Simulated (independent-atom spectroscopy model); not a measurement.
Calculated thin-foil intensities (RBEB ionisation, xraylib yields and rates) for an ideal detector. Only a fixed set of main lines is modelled (Kα, Kβ; from Sc Lℓ, Lη, Lα, Lβ1-4,6,15, Lγ1-3; from Gd Mα and Mβ, which are rough), and Siegbahn partners within 80 eV are merged at their weighted mean. Lines under 0.5 % are left out. Conditions: 200 keV beam, spectrum up to 20 keV.

Task: Every element of the compound shows at least one peak. Which elements are present, and in what ratio?

```
energy (keV)  relative intensity
       1.686                 3.8
       1.762                 1.4
       1.922                97.5
       1.996                41.6
       2.035                0.59
       2.068                 6.2
       2.347                0.85
       2.377                 3.7
       2.519                 1.1
       2.696               100.0
       2.834                36.3
       2.906                 8.5
       2.923                0.69
       3.001                 6.7
       3.144                 2.5
       3.364                 1.5
      14.933                54.2
      16.734                 8.7
      17.013                 1.2
```

In this model the signal per atom, relative to the largest, is 0.975 for the peak at 1.922, 1.00 for the peak at 2.696.

Result: YRh. Assignments: 1.686 Y Lℓ, 1.762 Y Lη, 1.922 Y Lα1,2, 1.996 Y Lβ1, 2.035 Y Lβ6, 2.068 Y Lβ3,4, 2.347 Y Lγ2,3, 2.377 Rh Lℓ, 2.519 Rh Lη, 2.696 Rh Lα1,2, 2.834 Rh Lβ1, 2.906 Rh Lβ3,4, 2.923 Rh Lβ6, 3.001 Rh Lβ2,15, 3.144 Rh Lγ1, 3.364 Rh Lγ2,3, 14.933 Y Kα1,2, 16.734 Y Kβ1,3, 17.013 Y Kβ2. Intensity over signal per atom gives Y 97.5/0.975 ≈ 100, Rh 100.0/1.00 ≈ 100, in the ratio 1 : 1.
